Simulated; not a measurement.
SiGe₄W and its competing phases

Level of theory: DFT PBE, scalar-relativistic, plane waves, PAW. Settings: cutoff 420 eV, Γ-centred meshes spaced at most about 0.3 Å⁻¹, and about 0.25 Å⁻¹ or finer for metals (2π included), Gaussian smearing. No spin polarisation.

Formation energies are uncorrected and refer to the elements' standard structures at the same level.

All energies are static (0 K, no zero-point motion). Spin–orbit coupling, which can matter for W, is left out.

The competitors are the elements and 9 reference phases of this chemical system (from databases or known types, among them Ge2W, Ge3W5, Si2W, Si2W3, Si3W5, Si7Ge, SiGe, SiGe2), relaxed at the same level; other known phases may be missing.

The candidate was reached from: CePrAl4 type (F-43m).

```
Si Ge W
1.0
     0.00000    3.75269    3.75269
     3.75269    0.00000    3.75269
     3.75269    3.75269    0.00000
Si Ge W
1 4 1
Cartesian
  0.0000 0.0000 0.0000
  2.8182 2.8182 2.8182
  2.8182 4.6872 4.6872
  4.6872 4.6872 2.8182
  4.6872 2.8182 4.6872
  5.6290 5.6290 5.6290
```

Q: Is it stable, and against what?

A: Not stable. Its formation energy is 0.882 eV/atom. The lowest competing mixture at this composition is this:

```
phase       space group             source  share of atoms  ΔE_f (eV/atom)
   Ge                 -            element          0.6667         -0.0032
    W                 -            element          0.0833           0.000
 Si2W  I4/mmm (No. 139)  Materials Project          0.2500          -0.339
```

The lowest database cell of Ge (-0.0032) lies slightly below the reference, hence the non-zero entry.

The mixture lies at -0.087 eV/atom, and the candidate lies 0.97 eV/atom above it. The candidate matches no cell in the subsets of the Crystallography Open Database and the Materials Project at hand. The margin is far too high for a likely synthesis.
